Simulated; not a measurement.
## Tl with Ga: from mixing energies to a miscibility estimate

The calculation used DFT PBE+D3(BJ), scalar-relativistic, plane waves, PAW. (420 eV cutoff, 8×9×9 k-mesh, Gaussian smearing of 0.10 eV, no spin polarisation)

The relaxed crystal:

```
Tl
1.0
     0.00000    0.00000   -5.53063
    -5.27884   -3.04774    0.00000
     0.00000    6.09548    0.00000
Tl
6
Direct
  0.75000 0.66667 0.66667
  0.75000 0.00000 0.33333
  0.75000 0.33333 0.00000
  0.25000 0.33333 0.33333
  0.25000 0.66667 0.00000
  0.25000 0.00000 0.66667
```

Ga takes some of the 6 Tl sites (atoms counted from 1 above); cell and atoms relax within the symmetry of each ordered start. Mixing energies are taken at zero smearing, per mixed site, over the two end members in this structure (P6_3/mmc (194); 29.66 and 18.12 Å³/atom), which needn't be the usual structure of either. At x = 0.500 symmetry holds every atom in place, so bonds can't adjust to the two sizes, and ΔH, Ω and T_c can come out far too high.

Spin-orbit coupling is left out, which matters for the bands and energies of heavy elements.

The lowest cell of each fraction:

```csv
x(Ga),sites with Ga,ΔH (meV/site)
0.167,1,51.5
0.500,4 5 6,120.7
0.667,2 4 5 6,104.9
0.833,2 3 4 5 6,60.6
```

**Question.** Read these as a regular solution, ΔH = Ω x(1 − x). What Ω does each fraction give, and does one Ω describe them?

**Answer.**
```tsv
x(Ga)	x(1 − x)	Ω (meV)	ideal entropy (k_B/site)
0.167	0.1389	371	0.451
0.500	0.2500	483	0.693
0.667	0.2222	472	0.637
0.833	0.1389	436	0.451
```

A least-squares fit gives Ω = 459 meV. The values spread by 112 meV, so the parabola is a rough summary: ordered cells differ in their arrangement as well as their fraction, and the curve can be lopsided.

**Question.** What does that say about mixing at finite temperature?

**Answer.** Ω > 0 means a miscibility gap at low temperature. With ideal entropy the free energy Ωx(1 − x) + k_BT[x ln x + (1 − x) ln(1 − x)] loses its double well at T_c = Ω/2k_B = 2660 K. At 1000 K the spinodal, x(1 − x) = k_BT/2Ω, lies at x = 0.10 and 0.90. The end members differ by 15.1 % in mean lattice spacing, so strain energy is a likely large part of Ω. The estimate takes small ordered cells for a random alloy and leaves out vibrations, short-range order, melting and other structures, so it gives a scale, not a phase diagram.

Cost: 6 runs of about 41 core-minutes in all, on Arm Neoverse N1 (shared hosts).